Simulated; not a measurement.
Sr$_{2}$SnO$_{4}$:
```cif
data_O4SnSr2
_chemical_formula_sum 'Sr2 Sn1 O4'
_space_group_name_H-M_alt 'P 1'
_space_group_IT_number 1
_cell_length_a 6.82081
_cell_length_b 6.82081
_cell_length_c 6.82081
_cell_angle_alpha 145.786
_cell_angle_beta 145.786
_cell_angle_gamma 49.165
loop_
_space_group_symop_operation_xyz
  'x, y, z'
loop_
_atom_site_label
_atom_site_type_symbol
_atom_site_fract_x
_atom_site_fract_y
_atom_site_fract_z
_atom_site_occupancy
Sr1 Sr 0.64603 0.64603 0.00000 1
Sr2 Sr 0.35397 0.35397 0.00000 1
Sn1 Sn 0.00000 0.00000 0.00000 1
O1 O 0.83515 0.83515 0.00000 1
O2 O 0.16485 0.16485 0.00000 1
O3 O 0.50000 0.00000 0.50000 1
O4 O 0.00000 0.50000 0.50000 1
```

This is the LDA-relaxed structure.

Task: All from LDA (plane waves, PAW), unless another level is named. Estimate the electronic dielectric constant ε∞ (DFPT)?

Result: 3.92 (xx = yy), 4.03 (zz).

Task: Next, the static dielectric constant ε0 (ions relaxed, cell fixed)?

Result: 36.1 (xx = yy), 12.1 (zz).

Space group I4/mmm. The workflow started from a Materials Project entry (that database holds measured and hypothetical structures alike); the Crystallography Open Database files this formula in space group No. 139, but the cells were not matched. Whether it is the stable phase at ambient conditions was not checked. Symmetry was held in the LDA relaxation; of distortions, only those at the zone centre were tested. Scalar-relativistic: spin–orbit coupling is off unless named, which matters more the heavier the elements.

Potentials: the later of the program's two PAW sets.
